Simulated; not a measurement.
Given:

PdRhN₂:
Space group R-3m, hexagonal axes (No. 166); a = b = 2.9846 Å, c = 18.3993 Å, α = β = 90.00°, γ = 120.00°

```tsv
atom	site	symmetry	x	y	z
Rh	3b	-3m	0.0000	0.0000	0.5000
Pd	3a	-3m	0.0000	0.0000	0.0000
N	6c	3m	0.0000	0.0000	0.1065
```
(The calculation used a cell of 4 atoms; values per cell refer to that cell.)

This is the PBE-relaxed structure.

### Question
All from PBE in a plane-wave PAW code, unless another level is named. Predict the electronic character.

### Answer
metallic (no gap).

### Question
Next, the density of states at the Fermi level?

### Answer
0.86 states/eV per atom (mean over ±0.08 eV).

### Question
What about the formation energy from the elements (no fitted shifts)?

### Answer
0.67 eV/atom.

The start of the workflow was typed in or built on a structure type; neither database checked (COD, Materials Project) lists it. Whether it is the stable phase at ambient conditions was not checked. Symmetry was held in the PBE relaxation; its stability against distortions is not shown here. The workflow began spin-polarised and lost its moments. Its formation energy is positive at this level, so the cell may be metastable or incomplete. The references are the lowest solids computed at this level, not always the standard phases (solids in place of the gases). Spin–orbit coupling is left out wherever it is not named.

Potentials: the earlier of the program's two PAW sets.
